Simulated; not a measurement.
Monolayer Os (flat triangular-type, P6/mmm in the vacuum cell, 1 atoms) under equal strain ε along x and y, atoms relaxed, r²SCAN+D4 (plane waves, PAW). Strained cells keep size and symmetry, so buckling is not allowed; words on stability below refer to the unstrained layer.

```
ε (%)  tension xx (N/m)
-----  ----------------
-4               -17.48
-2                -7.63
0                  0.00
2                  5.81
4                     ?
```

Question: Fit the shown tensions and predict the withheld one.

Answer: A parabola gives σ = 0.06 + 337.0ε + (-2525)ε² N/m, whose slope estimates C11 + C12. At ε = 0.04 that is 9.50 N/m. The run itself gave 10.07 N/m.

The layer was typed in or built on a layer type; whether it exists free-standing was not checked. It is flat by the symmetry kept. Symmetry was held in the r²SCAN+D4 relaxation; whether a distortion lowers the energy is not shown. The final state is ferromagnetic, chosen from 2 collinear starts compared on coarse meshes (ties went to the first, and starts can fall back to one state), not a proven ground state. Other orbital occupations within this spin state were not tried. The pairwise dispersion correction was not fitted to metals. Spin–orbit coupling is left out wherever it is not named.

Potentials: the later of the program's two PAW sets.
